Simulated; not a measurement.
A distorted cell of OsSi (space group P2_13):

```
CELL_PARAMETERS angstrom
      4.72061     0.00000     0.00000
      0.00000     4.72061     0.00000
      0.00000     0.00000     4.72061
ATOMIC_POSITIONS crystal
  Si 0.12944 0.37056 0.62944
  Si 0.37056 0.62944 0.12944
  Si 0.62944 0.12944 0.37056
  Si 0.87056 0.87056 0.87056
  Os 0.87581 0.62419 0.37581
  Os 0.62419 0.37581 0.87581
  Os 0.37581 0.87581 0.62419
  Os 0.12419 0.12419 0.12419
```

Method: LDA (plane waves to 420 eV, PAW, scalar-relativistic). k mesh 7×7×7 (Γ-centred), Fermi-Dirac smearing 0.05 eV. Compression counts positive. As the smearing reaches across the gap at some points, energies and forces of such displacements shift with the k mesh and the smearing. OsSi is run without spin polarisation. OsSi was relaxed with its symmetry unable to fall. Spin-orbit coupling is left out, though Os is heavy.

Task: Predict the force on every atom, in eV/Å.

Result: 
| atom | Fx | Fy | Fz |
|---|---|---|---|
| Si1 | 4.106 | -4.106 | 4.106 |
| Si2 | -4.106 | 4.106 | 4.106 |
| Si3 | 4.106 | 4.106 | -4.106 |
| Si4 | -4.106 | -4.106 | -4.106 |
| Os5 | -2.493 | 2.493 | -2.493 |
| Os6 | 2.493 | -2.493 | -2.493 |
| Os7 | -2.493 | -2.493 | 2.493 |
| Os8 | 2.493 | 2.493 | 2.493 |

Task: What is the stress tensor (GPa)?

Result: 
```
   10.0      0.0      0.0
    0.0     10.0      0.0
    0.0      0.0     10.0
```
The pressure, a third of the trace, is 10.0 GPa.

(A displaced cell: forces are minus the slopes of the energy, force constants its curvatures, and phonons follow from these.)
